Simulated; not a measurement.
Relaxed candidate structures of BP:

A. R32, hexagonal axes (No. 155), hR8; a = 7.1260 Å, b = 7.1260 Å, c = 9.8709 Å, α = 90.00°, β = 90.00°, γ = 120.00°; B 3b (0.000, 0.000, 0.500); B 9e (0.230, 0.230, 0.500); P 9d (0.295, 0.295, 0.000); P 3a (0.000, 0.000, 0.000)

B. P2 (No. 3), mP8; a = 5.0885 Å, b = 3.3129 Å, c = 5.7725 Å, α = γ = 90.00°, β = 94.99°; B 1b (0.000, 0.012, 0.500); B 1a (0.000, 0.021, 0.000); B 2e (0.462, 0.342, 0.345); P 2e (0.187, 0.292, 0.756); P 2e (0.246, 0.837, 0.273)

C. P6₃/mmc (No. 194), hP12, AFLOW prototype AB_hP12_194_af_bf (as in MoC); a = b = 3.091 Å, c = 15.016 Å, α = β = 90.00°, γ = 120.00°; P 2b (0.000, 0.000, 0.250); P 4f (0.667, 0.333, 0.079); B 2a (0.000, 0.000, 0.000); B 4f (0.333, 0.667, 0.176)

D. Fm-3m (No. 225), cF8, rock salt type; a = 4.3202 Å, b = 4.3202 Å, c = 4.3202 Å, α = 90.00°, β = 90.00°, γ = 90.00°; B 4a (0.000, 0.000, 0.000); P 4b (0.500, 0.500, 0.500)

### Question
Order them by energy per atom (lowest first) at the level r2SCAN (plane waves to 500 eV, PAW, scalar-relativistic).

### Answer
B (reference), A (+0.43 eV/atom), D (+0.53 eV/atom), C (+0.58 eV/atom)

The lowest structure calculated, F-43m, cF8, zinc blende type, is not among these; it lies 0.67 eV/atom below the lowest of them.  4 generated cells of layers, chains or molecules, poorly bound without dispersion, are left out. Each run could gain symmetry but not lose that of its start, so entries can be saddle points. All of these are generated cells (placed on structure types, drawn at random, substituted or restacked) that were not matched to a known phase here. Energies are at zero temperature and pressure, without zero-point motion. No spin polarisation in the result.
